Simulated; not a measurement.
Ga:
```
CELL_PARAMETERS angstrom
      2.70062     0.00000     0.00000
      0.00000     3.25944     0.00000
     -1.34149     0.00000     3.92894
ATOMIC_POSITIONS crystal
  Ga 0.86176 0.25000 0.23280
  Ga 0.13824 0.75000 0.76720
```

Relaxed with LDA.

Question: Which orbitals make up the states near the Fermi level at the LDA level (PAW)?

Answer: Within 0.5 eV of the Fermi level: Ga 4p 71 %, Ga 4s 26 %. Projections are on Löwdin-orthogonalised atomic valence shells; empty p or d shells of many metals are not among them.

Question: Tabulate the density of states.

Answer: States/eV per cell of 2 atoms, in 0.25 eV bins, energy from the Fermi level.

| E (eV) | total | Ga 4p | Ga 4s | Ga 3d |
|---|---|---|---|---|
| -7.85 | 0.44 | 0.23 | 0.20 | 0.01 |
| -7.60 | 0.47 | 0.24 | 0.21 | 0.01 |
| -7.35 | 0.48 | 0.25 | 0.23 | 0.01 |
| -7.10 | 0.50 | 0.26 | 0.24 | 0.01 |
| -6.85 | 0.52 | 0.26 | 0.25 | 0.01 |
| -6.60 | 0.55 | 0.27 | 0.28 | 0.01 |
| -6.35 | 0.60 | 0.28 | 0.32 | 0.01 |
| -6.10 | 0.63 | 0.27 | 0.35 | 0.01 |
| -5.85 | 0.59 | 0.26 | 0.32 | 0.01 |
| -5.60 | 0.54 | 0.24 | 0.29 | 0.01 |
| -5.35 | 0.53 | 0.24 | 0.28 | 0.01 |
| -5.10 | 0.56 | 0.27 | 0.28 | 0.01 |
| -4.85 | 0.55 | 0.27 | 0.27 | 0.01 |
| -4.60 | 0.55 | 0.28 | 0.26 | 0.01 |
| -4.35 | 0.56 | 0.30 | 0.25 | 0.01 |
| -4.10 | 0.56 | 0.32 | 0.24 | 0.01 |
| -3.85 | 0.58 | 0.35 | 0.23 | 0.00 |
| -3.60 | 0.60 | 0.37 | 0.22 | 0.01 |
| -3.35 | 0.62 | 0.39 | 0.22 | 0.01 |
| -3.10 | 0.62 | 0.41 | 0.20 | 0.01 |
| -2.85 | 0.66 | 0.45 | 0.20 | 0.01 |
| -2.60 | 0.69 | 0.49 | 0.19 | 0.01 |
| -2.35 | 0.64 | 0.48 | 0.16 | 0.01 |
| -2.10 | 0.66 | 0.51 | 0.14 | 0.01 |
| -1.85 | 0.82 | 0.62 | 0.19 | 0.01 |
| -1.60 | 0.82 | 0.62 | 0.19 | 0.01 |
| -1.35 | 0.80 | 0.59 | 0.19 | 0.01 |
| -1.10 | 0.78 | 0.58 | 0.18 | 0.01 |
| -0.85 | 0.71 | 0.53 | 0.16 | 0.01 |
| -0.60 | 0.62 | 0.46 | 0.15 | 0.00 |
| -0.35 | 0.61 | 0.45 | 0.15 | 0.00 |
| -0.10 | 0.64 | 0.46 | 0.16 | 0.00 |
| 0.15 | 0.66 | 0.47 | 0.17 | 0.00 |
| 0.40 | 0.76 | 0.52 | 0.22 | 0.01 |
| 0.65 | 0.83 | 0.55 | 0.26 | 0.01 |
| 0.90 | 0.79 | 0.53 | 0.23 | 0.00 |
| 1.15 | 0.78 | 0.54 | 0.21 | 0.00 |
| 1.40 | 0.81 | 0.57 | 0.20 | 0.00 |
| 1.65 | 0.85 | 0.62 | 0.20 | 0.00 |
| 1.90 | 0.92 | 0.67 | 0.20 | 0.00 |
| 2.15 | 1.00 | 0.74 | 0.21 | 0.01 |
| 2.40 | 0.99 | 0.75 | 0.19 | 0.01 |
| 2.65 | 0.93 | 0.70 | 0.18 | 0.00 |
| 2.90 | 0.90 | 0.68 | 0.17 | 0.00 |
| 3.15 | 0.86 | 0.65 | 0.16 | 0.00 |
| 3.40 | 0.85 | 0.64 | 0.16 | 0.00 |
| 3.65 | 0.84 | 0.64 | 0.16 | 0.00 |
| 3.90 | 0.80 | 0.61 | 0.15 | 0.00 |
| 4.15 | 0.78 | 0.59 | 0.14 | 0.00 |
| 4.40 | 0.78 | 0.59 | 0.14 | 0.00 |
| 4.65 | 0.80 | 0.60 | 0.14 | 0.00 |

Space group P2_1/m. The first step of the workflow began from a Materials Project structure, measured or hypothetical; the Crystallography Open Database files this formula in space group No. 63, but the cells were not matched. It is not the phase usual at ambient conditions (space group No. 64). The cell lies within 0.08 Å of space group Cmcm, so the lower symmetry may be a remainder of the relaxation. Symmetry was held in the LDA relaxation; of distortions, only those at the zone centre were tested. Spin–orbit coupling is left out wherever it is not named.

Potentials: the later of the program's two PAW sets.
